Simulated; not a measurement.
CsCaH$_{3}$ (cubic perovskite, Pm-3m) under volume change, DFT-PBE with PAW potentials, scaled uniformly.

| V (Å³/atom) | E − E(relaxed) (meV/atom) | P (GPa) | gap on the k-mesh (eV) |
|---|---|---|---|
| 17.988 | 13.5 | 2.61 | 3.04 |
| 18.581 | 5.7 | 1.61 | 3.08 |
| 19.174 | ? | ? | ? |
| 19.767 | 0.0 | 0.00 | 3.16 |
| 20.360 | ? | ? | ? |
| 20.953 | 4.7 | -1.21 | 3.21 |
| 21.546 | 10.1 | -1.70 | 3.23 |

Complete the blanks.


- 20.360, E − E(relaxed) (meV/atom): 1.2
- 20.360, P (GPa): -0.64
- 20.360, gap on the k-mesh (eV): 3.19
- 19.174, E − E(relaxed) (meV/atom): 1.4
- 19.174, P (GPa): 0.75
- 19.174, gap on the k-mesh (eV): 3.12

What does a third-order Birch–Murnaghan fit give for V₀, B₀ and B′?

V₀ = 19.77 Å³/atom, B₀ = 23.2 GPa, B′ = 3.7.

How does the gap respond to pressure near equilibrium?

dE_g/d ln V ≈ 1.1 eV, so dE_g/dP = −(dE_g/d ln V)/B₀ ≈ -45 meV/GPa (for the gap sampled on this mesh).

The first step of the workflow began from a Materials Project structure, measured or hypothetical; the Crystallography Open Database copy checked does not list it. Whether it is the stable phase at ambient conditions was not checked. The cell was relaxed with PBE under the symmetry of its start; its stability against distortions is not shown here. Spin–orbit coupling is left out wherever it is not named.

Potentials: the later of the program's two PAW sets.
